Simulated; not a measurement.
Suppose Li3Zn takes space group Pm-3m (No. 221), with Li on 3d; Zn on 1b.

All numbers below come from DFT PBE, scalar-relativistic, plane waves, PAW. Cutoff 420 eV, Γ-centred mesh, Gaussian smearing, no spin polarisation.

Formation energies are uncorrected and refer to the elements' standard structures at the same level.

Question: Which cell and coordinates does it relax to?

Answer:

Space group Pm-3m (No. 221). a = 4.053 Å, b = 4.053 Å, c = 4.053 Å, α = 90.00°, β = 90.00°, γ = 90.00°
```csv
atom,site,symmetry,x,y,z
Li,3d,4/mm.m,0.5000,0.0000,0.0000
Zn,1b,m-3m,0.5000,0.5000,0.5000
```

It has the Cu3Au (L1_2) type. Li has 4 Zn at 2.87 Å and 8 Li at 2.87 Å; Zn is surrounded by 12 Li at 2.87 Å.

Question: Where does its energy lie, and is it a metal?

Answer: The energy over the elements is −0.09 eV/atom and the gap on the 12×12×12 mesh of the 4-atom cell is 0 eV (a metal). A negative formation energy is needed for stability but isn't enough: competing phases decide.

The last run used Gaussian smearing of 0.10 eV. Symmetry constrained the relaxation, so the result can be a saddle point.

Wall-clock times with 4 atoms in the input, where recorded: PBE single point, 0.61 s; PBE cell relaxation (2 runs), 5 to 8.7 s each. They ran on one thread of Intel Xeon 6975P-C (Granite Rapids). Each time covers all that its run computed. The hosts were shared, and the program was a development build.
